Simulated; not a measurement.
The relaxed structure here is a generated cell of Hf2Si: the first start was made by a random draw of sites in a space group, and the end was not matched to a known phase here, so it may be hypothetical.

One stationary structure of Hf2Si. Space group Pmmm (No. 47). Computed with r2SCAN (plane waves to 500 eV, PAW, scalar-relativistic).

```xyz
3
Lattice="2.8799 0.0000 0.0000 0.0000 3.5437 0.0000 0.0000 0.0000 6.7828" Properties=species:S:1:pos:R:3 pbc="T T T"
Hf     1.4399     0.0000     5.2718
Hf     1.4399     0.0000     1.5111
Si     1.4399     1.7718     3.3914
```

```yaml
volume_per_atom: 23.07 Å³
density: 9.24 g/cm³
band_gap: zero (metallic)
Density of states at the Fermi level: about 0.86 states/eV/atom (0.05 eV Fermi–Dirac broadening, 16×13×7 k-mesh)
shortest_distances: Hf–Si 2.58 Å; Hf–Hf 2.88 Å; Si–Si 2.88 Å
k-mesh: 16×13×7
```

Band energies at high-symmetry points (eV from the Fermi level; labels of this space group; no spin-orbit coupling), from −5 eV up to 2.4 eV:

```csv
point,energies
Γ,-3.90 -1.60 -1.45 -1.40 -1.19
X,-4.76 -2.29 -1.38 -0.15 0.08 0.58 0.86 0.91 1.58
S,-4.12 -2.98 -1.90 -1.45 -0.91 0.75 1.55 1.76 2.22
Y,-3.05 -2.05 -1.93 -1.70 0.52
Z,-2.26 -2.07 -1.07 -1.04 -0.85 1.18 1.85
U,-4.65 -2.94 -1.73 0.46 0.53 0.87 1.04 1.17 1.22 2.13
R,-3.96 -2.20 -2.11 -1.29 -0.93 -0.77 0.74 1.76 2.07
T,-4.94 -3.20 -3.14 -1.65 -1.52 -0.28
```

No spin polarisation in the result.

The run could not lose the symmetry of its start, so the end can be a saddle point.
